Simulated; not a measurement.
Here is the system:

MnS:
```xyz
4
Lattice="3.9468 0.0000 0.0000 0.0000 3.9468 0.0000 0.0000 0.0000 5.4676" Properties=species:S:1:pos:R:3 pbc="T T T"
Mn     0.0000     0.0000     0.0000
S      0.0000     1.9734     1.3669
Mn     1.9734     1.9734     2.7338
S      1.9734     0.0000     4.1007
```
The run is spin-polarised.

This is the r²SCAN-relaxed structure.

### Question
All from r²SCAN (plane waves, PAW), unless another level is named. Give the Bader charges.

### Answer
Mn +1.22, S -1.22 e.

Space group I-4m2. The workflow started from an entry of the Crystallography Open Database (COD); that entry is zinc-blende MnS (F-43m, No. 216), and the antiferromagnetic order distorts it tetragonally. COD files the formula under space group No. 186, 216, 225. Its standing as an ambient phase is unchecked. The r²SCAN relaxation kept the symmetry of its start, as lowered by the spin order; its stability against distortions is not shown here. The final state is antiferromagnetic, chosen from 3 collinear starts compared on coarse meshes (ties went to the first, and starts can fall back to one state), not a proven ground state. Other orbital occupations within this spin state were not tried. No Hubbard U is applied.

Potentials: the later of the program's two PAW sets.
